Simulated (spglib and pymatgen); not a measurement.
TlSe in I4/mcm

```cif
data_Se8Tl8
_chemical_formula_sum 'Tl8 Se8'
_space_group_name_H-M_alt 'I4/mcm'
_space_group_IT_number 140
_space_group_name_Hall '-I 4 2c'
_cell_length_a 8.15418
_cell_length_b 8.15418
_cell_length_c 7.07882
_cell_angle_alpha 90.000
_cell_angle_beta 90.000
_cell_angle_gamma 90.000
loop_
_atom_site_label
_atom_site_type_symbol
_atom_site_symmetry_multiplicity
_atom_site_Wyckoff_symbol
_atom_site_fract_x
_atom_site_fract_y
_atom_site_fract_z
_atom_site_occupancy
Tl1 Tl 4 a 0.00000 0.00000 0.25000 1
Tl2 Tl 4 b 0.00000 0.50000 0.25000 1
Se1 Se 8 h 0.17682 0.32318 0.00000 1
```

**Question.** What layers does a cut along (100) meet, and what is the surface unit cell?

**Answer.** Surface mesh 7.079 Å × 8.154 Å, angle 90.0°, area 57.72 Å². The stacking repeats (up to a lateral shift) every 4.077 Å. Layers (atoms within 0.1 Å grouped), per mesh:

| layer | height (Å) | atoms | gap to next (Å) |
|---|---|---|---|
| 1 | 0.00 | Tl4 | 1.44 |
| 2 | 1.44 | Se2 | 1.19 |
| 3 | 2.64 | Se2 | 1.44 |

Structure: Materials Project mp-1836, relaxed with DFT. By spglib and pymatgen, symprec 0.01 Å.
